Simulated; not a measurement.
Polymorphs of MoS₂, each relaxed with LDA in a plane-wave PAW code:

A: R3m
a = 3.126 Å, b = 3.126 Å, c = 17.973 Å, α = 90.00°, β = 90.00°, γ = 120.00°

```csv
atom,site,symmetry,x,y,z
Mo,3a,3m,0.0000,0.0000,0.0002
S,3a,3m,0.0000,0.0000,0.5805
S,3a,3m,0.0000,0.0000,0.7532
```

B: P6_3/mmc
a = 3.1278 Å, b = 3.1278 Å, c = 12.1993 Å, α = 90.00°, β = 90.00°, γ = 120.00°

```json
[
 {"atom": "Mo", "site": "2b", "symmetry": "-6m2", "x": "0.0000", "y": "0.0000", "z": "0.2500"},
 {"atom": "S", "site": "4f", "symmetry": "3m.", "x": "0.3333", "y": "0.6667", "z": "0.1229"}
]
```

Q: Put the candidates in order of energy per atom at 0 K, lowest first, for LDA.

A: A (+0 meV/atom), B (+8 meV/atom)

Q: Give each one's gap.

A: A 0.70 eV; B 0.81 eV.

Neither is the usual ambient phase, 2H molybdenite (also P6_3/mmc, but with Mo above S of the next layer): A is the 3R polytype, and B is a different two-layer stacking with Mo directly above Mo. Weakly bound layers, chains or molecules computed without a dispersion correction, so cells and soft constants are ill determined: A; B. All cells were relaxed under the symmetry of their starts (and spin orders); stability against distortions was not tested throughout. Rows with no word on spin ran without spin polarisation. Scalar-relativistic: spin–orbit coupling is off unless named, which matters more the heavier the elements.

Energies hold the estimated change up to a 700 eV cutoff; steps of a few meV lie near the error of the meshes.

Potentials: the earlier of the program's two PAW sets. The files were generated under PBE; for other functionals the program regenerates the frozen cores, and for LDA and PBEsol the local potential too.
